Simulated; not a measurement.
## HfRu3 under strains and displacements

Method: DFT PBE, scalar-relativistic, plane waves, PAW.

Plane waves to 420 eV, a k mesh through Γ of 10×10×10 on the computed 4-atom cell and Gaussian smearing (0.10 eV); no spin polarisation.

Reference cell:

```yaml
crystal:
  lattice:
    - [3.95577, 0.00000, 0.00000]
    - [0.00000, 3.95577, 0.00000]
    - [0.00000, 0.00000, 3.95577]
  atoms:
    - { symbol: Hf, position: [0.00000, 0.00000, 0.00000] }
    - { symbol: Ru, position: [0.50000, 0.50000, 0.00000] }
    - { symbol: Ru, position: [0.50000, 0.00000, 0.50000] }
    - { symbol: Ru, position: [0.00000, 0.50000, 0.50000] }
```

Each variant moves atoms of this cell by the vectors given, if any (Å), and then applies a symmetric strain (tensor components, Cartesian axes). The reference cell isn't relaxed at this level. Energies are per atom at zero smearing, counted from the lowest variant. Pressure is positive in compression.

1. strain (xx yy zz yz xz xy, %) -2.18 -2.18 -2.18 0.00 0.00 0.00
2. strain (xx yy zz yz xz xy, %) 3.84 3.84 3.84 0.00 0.00 0.00
3. strain (xx yy zz yz xz xy, %) -0.34 -0.80 -0.91 -0.49 -1.10 2.00; moves: Hf1 (-0.021, -0.008, -0.149); Ru2 (0.044, 0.025, 0.292); Ru3 (-0.061, 0.077, 0.163); Ru4 (0.038, -0.093, -0.305)
4. strain (xx yy zz yz xz xy, %) 4.78 4.78 4.78 0.00 0.00 0.00

```json
{"result": "A", "ΔE (meV/atom)": "223.6", "P (GPa)": "17.30", "largest force (eV/Å)": "3.77"}
{"result": "B", "ΔE (meV/atom)": "96.2", "P (GPa)": "-20.91", "largest force (eV/Å)": "0.00"}
{"result": "C", "ΔE (meV/atom)": "162.7", "P (GPa)": "-24.14", "largest force (eV/Å)": "0.00"}
{"result": "D", "ΔE (meV/atom)": "0.0", "P (GPa)": "16.51", "largest force (eV/Å)": "0.00"}
```

Which variant gave which result?

A is 3, B is 2, C is 4, D is 1.

Spin–orbit coupling is left out, which can shift energies with elements as heavy as these.

Timing: 4 timed runs behind this (PBE single point; inputs of 4 atoms) took 6.7 s to 1.8 min of wall time each, on one thread (processor not recorded). The program was a development build.
